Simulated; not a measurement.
GaSe:
```cif
data_Ga8Se8
_chemical_formula_sum 'Ga8 Se8'
_space_group_name_H-M_alt 'P63mc'
_space_group_IT_number 186
_space_group_name_Hall 'P 6c -2c'
_cell_length_a 3.71269
_cell_length_b 3.71269
_cell_length_c 31.38151
_cell_angle_alpha 90.000
_cell_angle_beta 90.000
_cell_angle_gamma 120.000
loop_
_atom_site_label
_atom_site_type_symbol
_atom_site_symmetry_multiplicity
_atom_site_Wyckoff_symbol
_atom_site_fract_x
_atom_site_fract_y
_atom_site_fract_z
_atom_site_occupancy
Ga1 Ga 2 b 0.33333 0.66667 0.21227 1
Ga2 Ga 2 a 0.00000 0.00000 0.03958 1
Ga3 Ga 2 b 0.33333 0.66667 0.28888 1
Ga4 Ga 2 a 0.00000 0.00000 0.46298 1
Se1 Se 2 a 0.00000 0.00000 0.17528 1
Se2 Se 2 b 0.33333 0.66667 0.42596 1
Se3 Se 2 b 0.66667 0.33333 0.07662 1
Se4 Se 2 a 0.00000 0.00000 0.32592 1
```

Relaxed with LDA.

Question: Which orbitals make up the states near the band edges in DFT-LDA with PAW potentials?

Answer: Top 1 eV of the valence band: Se 4p 68 %, Ga 4p 21 %, Ga 4s 7 %. Bottom 1 eV of the conduction band: Ga 4p 38 %, Se 4p 31 %, Ga 4s 18 %, Se 4s 6 %, outside the projected shells 7 %. Projections are on Löwdin-orthogonalised atomic valence shells; empty p or d shells of many metals are not among them.

Question: Tabulate the density of states.

Answer: States/eV per cell of 16 atoms, in 0.25 eV bins, energy from the valence-band maximum.

```csv
E (eV),total,Se 4p,Ga 4p,Ga 4s
-7.85,4.95,1.74,0.23,2.83
-7.60,9.53,3.12,0.40,5.55
-7.35,6.81,1.82,0.88,3.38
-7.10,9.74,2.08,1.99,4.28
-6.85,6.20,2.79,1.03,2.08
-6.60,7.37,3.62,1.01,2.49
-6.35,3.40,1.68,0.43,1.07
-6.10,2.57,1.26,0.30,0.79
-5.85,2.09,1.03,0.22,0.64
-5.60,1.86,0.91,0.17,0.57
-5.35,1.79,0.89,0.13,0.55
-5.10,2.07,1.09,0.17,0.57
-4.85,4.74,2.76,0.72,0.89
-4.60,9.44,5.68,2.78,0.61
-4.35,11.62,6.98,3.53,0.66
-4.10,9.33,5.66,2.80,0.50
-3.85,6.14,4.19,1.55,0.22
-3.60,9.93,6.90,2.46,0.31
-3.35,11.54,8.06,2.80,0.34
-3.10,11.71,8.48,2.60,0.32
-2.85,14.50,10.75,3.03,0.35
-2.60,16.01,11.90,3.29,0.39
-2.35,17.35,12.77,3.59,0.49
-2.10,12.28,8.30,3.13,0.50
-1.85,9.35,6.39,2.29,0.40
-1.60,7.02,4.92,1.59,0.31
-1.35,5.98,4.03,1.40,0.34
-1.10,3.73,2.46,0.87,0.25
-0.85,2.18,1.46,0.48,0.15
-0.60,1.55,1.06,0.32,0.10
-0.35,0.96,0.67,0.19,0.06
-0.10,0.24,0.17,0.05,0.01
0.15,0.00,0.00,0.00,0.00
0.40,0.00,0.00,0.00,0.00
0.65,0.00,0.00,0.00,0.00
0.90,0.09,0.03,0.02,0.03
1.15,1.84,0.51,0.60,0.45
1.40,4.65,1.37,1.79,0.83
1.65,8.55,2.73,3.31,1.38
1.90,11.85,3.96,4.27,2.14
2.15,11.95,3.95,3.56,3.06
2.40,13.16,4.41,3.17,4.22
2.65,9.57,3.23,2.14,3.27
2.90,2.38,0.77,0.65,0.73
3.15,0.82,0.17,0.45,0.06
3.40,7.89,1.35,4.44,0.38
3.65,12.21,2.05,7.01,0.64
3.90,13.78,2.49,7.66,0.76
4.15,9.32,1.63,5.06,0.57
4.40,17.98,3.63,9.89,0.85
4.65,17.02,3.47,9.01,0.97
4.90,10.10,1.82,5.57,0.55
5.15,4.06,0.84,2.08,0.29
5.40,2.47,0.44,1.32,0.21
5.65,5.05,0.64,3.03,0.25
```

Space group P6_3mc. The workflow started from a Materials Project entry (that database holds measured and hypothetical structures alike); the Crystallography Open Database files this formula in space group No. 186, but the cells were not matched. It is not the phase usual at ambient conditions (space group No. 194). The LDA relaxation kept the symmetry of its start; its stability against distortions is not shown here. A crystal of weakly bound layers computed without a dispersion correction: the cell and the soft elastic constants depend strongly on that. Scalar-relativistic: spin–orbit coupling is off unless named, which matters more the heavier the elements.

Potentials: the later of the program's two PAW sets.
